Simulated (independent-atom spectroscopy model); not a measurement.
Simulated: angle-resolved photoelectron peak ratio of a uniform film on a substrate, with effective attenuation lengths from TPP-2M inelastic mean free paths (nominal band gaps) corrected for elastic scattering by the single-scattering albedo, Dirac-Hartree-Slater cross sections, magic-angle geometry in the dipole approximation. Angles are from the surface normal. Film C (2.01 g/cm³) on Si (2.33 g/cm³), photon energy 1486.7 eV, peaks C 1s (film) and Si 2s (substrate).

Attenuation lengths: 2.89 nm for the film peak in the film, 3.16 nm for the substrate peak in the film and 2.75 nm in the substrate.

**Question.** The model is R = R∞·[1 − exp(−d/(L_f cos θ))]/exp(−d/(L_s cos θ)), with L_f and L_s the lengths of the film and substrate peaks in the film, and R∞ = 2.202 the ratio of the two bulk signals. How thick is the film?

```
emission angle (°)  film/substrate ratio
                 0                 0.872
                10                 0.888
                20                 0.937
                30                  1.03
                40                  1.19
                45                  1.31
                50                  1.48
                55                  1.71
```

**Answer.** d = 0.99 nm. At normal emission 1 − exp(−d/L_f) = 0.290 and exp(−d/L_s) = 0.731, which gives R ≈ 0.872.
